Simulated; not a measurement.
Q: Monolayer Ru (buckled honeycomb, P-3m1 in the vacuum cell, 2 atoms) is relaxed with r²SCAN+D4 (plane waves, PAW). What in-plane lattice and thickness result?

A: a = 3.521 Å; 1.05 Å between the outermost nuclei.

Electronic character: metallic. Work function: 4.42 eV. Magnetic order: ferromagnetic. Net moment: 0.78 μB per atom.

The layer was typed in or built on a layer type; whether it exists free-standing was not checked. The cell was relaxed with r²SCAN+D4 under the symmetry of its start; its stability against distortions is not shown here. The final state is ferromagnetic; a start with opposite moments on the two atoms lost its moments and ended higher in energy. The ferromagnetic state is still not a proven ground state. Other orbital occupations within this spin state were not tried. The pairwise dispersion correction was not fitted to metals.

Potentials: the later of the program's two PAW sets.
